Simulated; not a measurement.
An input:

Input:
```yaml
crystal:
  lattice:
    - [0.0, 1.9911337697, 1.9911337697]
    - [1.9911337697, 0.0, 1.9911337697]
    - [1.9911337697, 1.9911337697, 0.0]
  atoms:
    - { symbol: Al, position: [0.0, 0.0, 0.0] }
kpoints:
  mp_grid: { grid: [18, 18, 18] }
  band_path:
    path:
      - [[0.0, 0.0, 0.0], [0.5, 0.0, 0.5], [0.625, 0.25, 0.625]]  # Γ-X-U
      - [[0.375, 0.375, 0.75], [0.0, 0.0, 0.0], [0.5, 0.5, 0.5], [0.5, 0.25, 0.75], [0.5, 0.0, 0.5]]  # K-Γ-L-W-X
    npoints: 18
basis: { xc_grid: 2 }
hamiltonian:
  xc: pbe
  dispersion: d3bj
  pseudopotentials: { kind: paw }
scf:
  n_extra_bands: 8
  convergence: { dr2_threshold: 0.0000000001 }
  occupations: { method: gaussian, width: 0.1 }
checkpoint: { write: metal.run }
output:
  forces: true
  stress: true
  eigenvalues: true
  cutoff_correction: 700 eV
  dos:
    e_range: [-15.0, 12.0]
    de: 0.05
    nscf_kmesh: { grid: [27, 27, 27] }
    projected: { site_lists: { cell: [Al] } }
```

**Question.** How many symmetry operations and irreducible k-points will the run report?

**Answer.** 48 operations, 195 of 5832 k-points.

**Question.** With a cutoff of 420 eV, how many plane waves at Γ?

**Answer.** 331.

It took roughly 6 core-seconds on shared server cores.

Space group Fm-3m (fcc (Cu type)). The cell was relaxed with PBE+D3(BJ) under the symmetry of its start. The pairwise dispersion correction was not fitted to metals.

Potentials: the later of the program's two PAW sets.

The program is a plane-wave DFT code.
